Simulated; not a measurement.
AlBN$_{2}$:
```
CELL_PARAMETERS angstrom
      2.84984     0.00000     0.00000
     -1.42492     2.46803     0.00000
      0.00000     0.00000     4.66471
ATOMIC_POSITIONS crystal
  B  0.33333 0.66667 0.01908
  N  0.33333 0.66667 0.34420
  Al 0.66667 0.33333 0.50070
  N  0.66667 0.33333 0.90602
```

Relaxed with PBEsol. Special points in fractions of this cell's reciprocal vectors: Γ (0.000, 0.000, 0.000); M (0.500, 0.000, 0.000); K (0.333, 0.333, 0.000); A (0.000, 0.000, 0.500); L (0.500, 0.000, 0.500); H (0.333, 0.333, 0.500).

**Question.** List the band energies nearest the valence-band maximum at these points for the unnamed program at the PBEsol level (PAW).

**Answer.** In eV from the valence-band maximum; about four levels below and three above (degenerate sets whole), none deeper than 8.9 eV; points with the same levels are listed once.

| k | below | above |
|---|---|---|
| Γ | -1.64 -1.64 -0.53 0.00 0.00 | 5.00 6.87 8.29 8.29 |
| M | -5.04 -3.57 -2.81 -0.85 | 5.28 5.69 9.45 |
| K | -4.70 -4.52 -3.31 -2.70 | 4.04 9.75 10.68 |
| A | -1.49 -1.49 -0.20 -0.20 | 5.78 7.90 8.15 8.15 |
| L | -3.47 -3.31 -1.62 -1.35 | 4.61 5.32 8.39 |
| H | -5.74 -4.55 -2.96 -0.91 | 6.49 7.23 8.93 |

Space group P3m1. The start of the workflow was typed in or built on a structure type; neither database checked (COD, Materials Project) lists it. Its standing as an ambient phase is unchecked. The cell was relaxed with PBEsol under the symmetry of its start; its stability against distortions is not shown here.

Potentials: the earlier of the program's two PAW sets. The files were generated under PBE; for other functionals the program regenerates the frozen cores, and for LDA and PBEsol the local potential too.
